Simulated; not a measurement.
**Mo started on a Si site in zincblende SiC, 64 atoms, charge −1**

Computed with DFT, PBEsol, PAW, plane waves.

Command:

```sh
dft run in.yaml --threads 8 --pin off --max-ram 15200MiB --runs-dir r --events-out ev --progress --plain
```

The input less its lattice and atoms (starting moments on atoms near the defect: 1 μB in all):

```yaml
crystal:
  symmetry: { detect: false }
kpoints:
  mp_grid: { grid: [1, 1, 1], shift: [0.25, 0.25, 0.25] }
hamiltonian:
  xc: pbesol
total_charge: -1
magnetization:
  spin_polarized: true
scf:
  occupations: { method: fermi_dirac, width: 0.01 }
relax:
  f_tol: 0.03
  max_steps: 80
  escape_saddle: false
  adjacent_minimum: "off"
output:
  forces: true
  eigenvalues: true
  populations: true
  charged_corrections: { epsilon: 9.7 }
```

Start:

```xyz
64
Lattice="8.7137 0.0000 0.0000 0.0000 8.7137 0.0000 0.0000 0.0000 8.7137" Properties=species:S:1:pos:R:3 pbc="T T T"
Si    0.0042    0.0099    0.0362
Si    0.0224    0.0111    4.3445
Si    8.7067    4.3567    0.0220
Si    8.7017    4.3415    4.3183
Si    4.3688    0.0031    8.6965
Si    4.3525    8.6963    4.3854
Si    4.3273    4.3970    0.0120
Si    2.1946    2.2152    0.0071
Si    2.1909    2.1653    4.3399
Si    2.2115    6.5685    0.0104
Si    2.1942    6.5428    4.3244
Si    6.5751    2.1738    0.0341
Si    6.4960    2.1302    4.3669
Si    6.5520    6.5226    0.0028
Si    6.5609    6.5245    4.3801
Si    2.1779    0.0043    2.1581
Si    2.1653    0.0494    6.5427
Si    2.1788    4.3834    2.1821
Si    2.1571    4.3484    6.5382
Si    6.5046    0.0036    2.1470
Si    6.5095    0.0231    6.5028
Si    6.5186    4.3465    2.1873
Si    6.5208    4.3619    6.5352
Si    8.7020    2.1901    2.1606
Si    8.7041    2.2176    6.5474
Si    8.6939    6.5074    2.1903
Si    0.0151    6.5531    6.5682
Si    4.3215    2.2064    2.1800
Si    4.3955    2.1418    6.5632
Si    4.3762    6.5674    2.1163
Si    4.3707    6.5227    6.5442
Mo    4.3459    4.3663    4.3519
C     1.1232    1.0855    1.0951
C     1.1017    1.0925    5.4149
C     1.0806    5.4490    1.1010
C     1.0679    5.4269    5.4317
C     5.4245    1.0876    1.0691
C     5.4185    1.0667    5.4428
C     5.4675    5.4615    1.0957
C     5.4599    5.4371    5.4358
C     3.2862    3.2864    1.0925
C     3.2636    3.2258    5.4265
C     3.2394    7.6119    1.0797
C     3.2785    7.6185    5.4573
C     7.6486    3.2725    1.1009
C     7.6183    3.2820    5.4357
C     7.6237    7.6310    1.0733
C     7.6064    7.6074    5.4761
C     3.2554    1.0916    3.2762
C     3.2475    1.0763    7.6248
C     3.2484    5.4167    3.2953
C     3.3049    5.4213    7.6309
C     7.6115    1.0867    3.2654
C     7.6277    1.1143    7.6406
C     7.6066    5.4182    3.2743
C     7.6610    5.4214    7.6143
C     1.0771    3.2408    3.2708
C     1.0365    3.2471    7.5769
C     1.0828    7.6196    3.3135
C     1.1017    7.6153    7.6180
C     5.4777    3.2801    3.2614
C     5.3976    3.2696    7.6450
C     5.4397    7.6473    3.2907
C     5.4515    7.6310    7.5979
```

Steps:

```csv
step,energy less the first (eV),largest force component (eV/Å)
start,0.000,3.229
1,-1.579,1.266
2,-1.992,0.179
3,-2.008,0.141
4,-2.010,0.108
5,-2.012,0.065
6,-2.012,0.015
7,-2.012,0.015
```

A structure on the way, about -2.01 eV from the start:

```xyz
64
Lattice="8.7137 0.0000 0.0000 0.0000 8.7137 0.0000 0.0000 0.0000 8.7137" Properties=species:S:1:pos:R:3 pbc="T T T"
Si    8.7089    0.0007    0.0014
Si    0.0028    0.0024    4.3602
Si    0.0028    4.3598    0.0029
Si    8.7056    4.3563    4.3559
Si    4.3518    0.0004    0.0011
Si    4.3446    8.7135    4.3567
Si    4.3442    4.3565    0.0004
Si    2.1732    2.1726    0.0014
Si    2.1519    2.1691    4.3612
Si    2.1733    6.5324    0.0039
Si    2.1554    6.5271    4.3598
Si    6.5296    2.1710    8.7125
Si    6.5454    2.1446    4.3655
Si    6.5304    6.5350    0.0025
Si    6.5559    6.5656    4.3546
Si    2.1729    0.0008    2.1731
Si    2.1731    0.0027    6.5339
Si    2.1521    4.3609    2.1696
Si    2.1557    4.3592    6.5290
Si    6.5294    8.7124    2.1710
Si    6.5301    0.0018    6.5358
Si    6.5459    4.3658    2.1446
Si    6.5567    4.3543    6.5666
Si    8.7058    2.1695    2.1705
Si    0.0012    2.1744    6.5348
Si    0.0014    6.5341    2.1754
Si    8.7075    6.5364    6.5371
Si    4.3530    2.1479    2.1486
Si    4.3468    2.1669    6.5315
Si    4.3468    6.5308    2.1674
Si    4.3478    6.5567    6.5570
Mo    4.4629    4.3723    4.3710
C     1.0879    1.0886    1.0890
C     1.0816    1.0805    5.4520
C     1.0814    5.4515    1.0813
C     1.0733    5.4493    5.4502
C     5.4485    1.0755    1.0758
C     5.4425    1.0830    5.4496
C     5.4423    5.4491    1.0832
C     5.5476    5.5462    5.5476
C     3.2618    3.2682    1.0924
C     3.1894    3.2233    5.4886
C     3.2654    7.6365    1.0813
C     3.2601    7.6258    5.4468
C     7.6340    3.2660    1.0741
C     7.6239    3.2656    5.4499
C     7.6238    7.6248    1.0905
C     7.6368    7.6416    5.4506
C     3.2616    1.0919    3.2690
C     3.2653    1.0813    7.6365
C     3.1896    5.4890    3.2228
C     3.2602    5.4467    7.6262
C     7.6341    1.0736    3.2669
C     7.6238    1.0898    7.6254
C     7.6240    5.4497    3.2663
C     7.6367    5.4502    7.6422
C     1.0742    3.2651    3.2654
C     1.0815    3.2671    7.6389
C     1.0816    7.6384    3.2674
C     1.0868    7.6269    7.6274
C     5.5267    3.1755    3.1755
C     5.4405    3.2662    7.6273
C     5.4404    7.6274    3.2664
C     5.4463    7.6366    7.6370
```

End:

```xyz
64
Lattice="8.7137 0.0000 0.0000 0.0000 8.7137 0.0000 0.0000 0.0000 8.7137" Properties=species:S:1:pos:R:3 pbc="T T T"
Si    8.7082    0.0004    0.0010
Si    0.0049    0.0013    4.3600
Si    0.0049    4.3597    0.0018
Si    8.7046    4.3563    4.3565
Si    4.3513    0.0001    0.0006
Si    4.3432    8.7132    4.3568
Si    4.3432    4.3565    0.0001
Si    2.1736    2.1731    0.0009
Si    2.1507    2.1732    4.3609
Si    2.1732    6.5338    0.0035
Si    2.1550    6.5268    4.3595
Si    6.5279    2.1716    8.7119
Si    6.5462    2.1415    4.3673
Si    6.5294    6.5357    0.0021
Si    6.5542    6.5679    4.3533
Si    2.1735    0.0004    2.1736
Si    2.1731    0.0029    6.5344
Si    2.1508    4.3605    2.1737
Si    2.1548    4.3590    6.5275
Si    6.5278    8.7114    2.1720
Si    6.5293    0.0016    6.5362
Si    6.5462    4.3670    2.1419
Si    6.5543    4.3529    6.5684
Si    8.7051    2.1696    2.1700
Si    0.0020    2.1749    6.5346
Si    0.0020    6.5341    2.1754
Si    8.7065    6.5379    6.5383
Si    4.3514    2.1481    2.1485
Si    4.3451    2.1733    6.5280
Si    4.3451    6.5276    2.1737
Si    4.3485    6.5579    6.5584
Mo    4.4835    4.3658    4.3661
C     1.0876    1.0882    1.0887
C     1.0821    1.0807    5.4518
C     1.0821    5.4514    1.0812
C     1.0715    5.4507    5.4511
C     5.4475    1.0758    1.0763
C     5.4405    1.0828    5.4502
C     5.4405    5.4498    1.0833
C     5.5484    5.5487    5.5492
C     3.2608    3.2689    1.0932
C     3.1883    3.2294    5.4815
C     3.2661    7.6349    1.0825
C     3.2599    7.6248    5.4474
C     7.6348    3.2662    1.0717
C     7.6234    3.2654    5.4510
C     7.6232    7.6247    1.0907
C     7.6365    7.6422    5.4504
C     3.2607    1.0927    3.2694
C     3.2661    1.0821    7.6354
C     3.1884    5.4811    3.2297
C     3.2599    5.4470    7.6253
C     7.6349    1.0712    3.2667
C     7.6231    1.0902    7.6253
C     7.6233    5.4506    3.2659
C     7.6366    5.4499    7.6428
C     1.0703    3.2645    3.2648
C     1.0831    3.2667    7.6380
C     1.0832    7.6375    3.2671
C     1.0864    7.6274    7.6279
C     5.5355    3.1712    3.1717
C     5.4389    3.2663    7.6289
C     5.4390    7.6285    3.2667
C     5.4465    7.6371    7.6376
```

The calculation finished and met its thresholds.

Time: 2.2 min of wall time on 8 threads of an EPYC 7R43 processor, on a host shared with other runs; peak host memory 1.8 GiB.

How much energy did the relaxation gain, and which atom moved most?

2.01 eV in 7 steps, from a start with small random displacements; atom 40 (C) moved 0.18 Å, the median atom 0.04 Å (drift of the whole cell removed).

The moment started at 1 μB and ended at 1.0 μB; no other spin state is shown. The one k point has no symmetry partners, which can distort the end along one axis.
